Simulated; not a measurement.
AgI:
```cif
data_Ag2I2
_chemical_formula_sum 'Ag2 I2'
_space_group_name_H-M_alt 'P63mc'
_space_group_IT_number 186
_space_group_name_Hall 'P 6c -2c'
_cell_length_a 4.65097
_cell_length_b 4.65097
_cell_length_c 7.59617
_cell_angle_alpha 90.000
_cell_angle_beta 90.000
_cell_angle_gamma 120.000
loop_
_atom_site_label
_atom_site_type_symbol
_atom_site_symmetry_multiplicity
_atom_site_Wyckoff_symbol
_atom_site_fract_x
_atom_site_fract_y
_atom_site_fract_z
_atom_site_occupancy
Ag1 Ag 2 b 0.33333 0.66667 0.00237 1
I1 I 2 b 0.33333 0.66667 0.37753 1
```

Relaxed with r²SCAN.

### Question
Decompose the optical modes at the zone centre into irreducible representations, and say which are infrared and Raman allowed.

### Answer
Point group 6mm: Γ_opt = A1 + 2B1 + E1 + 2E2. Infrared: A1, E1. Raman: A1, E1, E2.

### Question
Assign frequencies (DFPT, r²SCAN (plane waves, PAW); without the LO–TO term).

### Answer
E2 18, B1 73, A1 96, E1 98, E2 103, B1 116 cm⁻¹.

Subscripts of B labels follow the axes of the standard setting.

Space group P6_3mc (wurtzite). The cell was relaxed with r²SCAN under the symmetry of its start; of distortions, only those at the zone centre were tested. The run is not spin-polarised. Scalar-relativistic: spin–orbit coupling is off unless named, which matters more the heavier the elements.

Potentials: the later of the program's two PAW sets.
